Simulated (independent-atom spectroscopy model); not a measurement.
LuZr: ion backscattering

Material: LuZr, density 8.534 g/cm³ (from a DFT-relaxed cell). Calculated for a thin film: kinematic factor at the mean atomic weight, Rutherford cross section in the laboratory frame with L'Ecuyer screening, area = atoms × cross section. Energy loss, isotope splitting and nuclear resonances are left out, resolution is ideal, and atoms about as light as the ion give no peak.

Conditions: 1.5 MeV ⁴He ions, scattering angle 160°.

| energy (keV) | assignment | relative intensity | kinematic factor | cross section (b/sr) |
| --- | --- | --- | --- | --- |
| 1265 | Zr | 32.0 | 0.8434 | 3.87 |
| 1373 | Lu | 100.0 | 0.9151 | 12.1 |
